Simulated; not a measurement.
SrSnO3 (cubic perovskite, Pm-3m), PBE in a plane-wave PAW code, all energies at zero smearing, with the estimated change up to a 700 eV cutoff added, with one set of potentials and settings (totals compare only within such a set). Cell of 5 atoms (1 Sr, 1 Sn, 3 O): -11274.104 eV.

```csv
element,reference phase,E (eV/atom)
Sr,"C2/m, 3 atoms in the cell",-3544.2201
Sn,"Fd-3m, 2 atoms in the cell",-6024.2128
O,"C2/m, 4 atoms in the cell, spin-polarised",-565.0000
```

Formation energy per atom, worked out: (-11274.104 − 1×(-3544.2201) − 1×(-6024.2128) − 3×(-565.0000))/5 = -2.134 eV/atom (-206 kJ per mol of atoms), at 0 K, without zero-point energy or fitted corrections.

The workflow started from a Materials Project entry (that database holds measured and hypothetical structures alike); the Crystallography Open Database files this formula in space group No. 221, but the cells were not matched. Whether it is the stable phase at ambient conditions was not checked. Symmetry was held in the PBE relaxation. At this level the phase is dynamically unstable (imaginary phonons). The references are the lowest solids computed at this level, not always the standard phases (solids in place of the gases). Spin–orbit coupling is left out wherever it is not named.

Potentials: the later of the program's two PAW sets.
